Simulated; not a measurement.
AlNi3:
```
AlNi3
1.0
    3.52631     0.00000     0.00000
    0.00000     3.52631     0.00000
    0.00000     0.00000     3.52631
Al Ni
1 3
Direct
  0.00000   0.00000   0.00000
  0.00000   0.50000   0.50000
  0.50000   0.00000   0.50000
  0.50000   0.50000   0.00000
```
The run started spin-polarised and ended ferromagnetic.

Relaxed with r²SCAN. Special points in fractions of this cell's reciprocal vectors: Γ (0.000, 0.000, 0.000); X (0.000, 0.500, 0.000); M (0.500, 0.500, 0.000); R (0.500, 0.500, 0.500).

Problem. List the band energies nearest the Fermi level at these points for DFT-r²SCAN with PAW potentials.

Solution. In eV from the Fermi level; about four levels below and three above (degenerate sets whole), none deeper than 8.9 eV; … stands for higher levels left out; points with the same levels are listed once.

```json
[
 {"k": "Γ ↑", "below": "-0.53 -0.43 -0.43 -0.43", "above": "0.81 0.81 0.81"},
 {"k": "X ↑", "below": "-1.50 -1.36 -0.82 -0.42", "above": "5.76 5.76 5.77 5.77"},
 {"k": "M ↑", "below": "-1.51 -1.37 -1.26 -0.83", "above": "0.63 0.63 8.49 8.49"},
 {"k": "R ↑", "below": "-0.57 -0.57 -0.57 -0.40", "above": "3.73 …"},
 {"k": "Γ ↓", "below": "-1.30 -1.30 -1.30 -0.66 -0.66 -0.01", "above": "0.52 0.52 0.52"},
 {"k": "X ↓", "below": "-0.98 -0.96 -0.96 -0.52", "above": "0.52 5.77 5.77"},
 {"k": "M ↓", "below": "-1.28 -0.95 -0.61 -0.49", "above": "1.22 1.22 8.53 8.53"},
 {"k": "R ↓", "below": "-1.49 -1.49 -1.49 -1.06 -1.06 -0.56", "above": "0.21 0.21 0.21"}
]
```

Space group Pm-3m (Cu3Au type). The cell was relaxed with r²SCAN under the symmetry of its start. Spin order of the final state: ferromagnetic, the only order run, not a proven ground state. Other orbital occupations within this spin state were not tried. For itinerant 3d metals, meta-GGAs of the SCAN family and hybrids are commonly reported to give too large moments.

Potentials: the later of the program's two PAW sets.
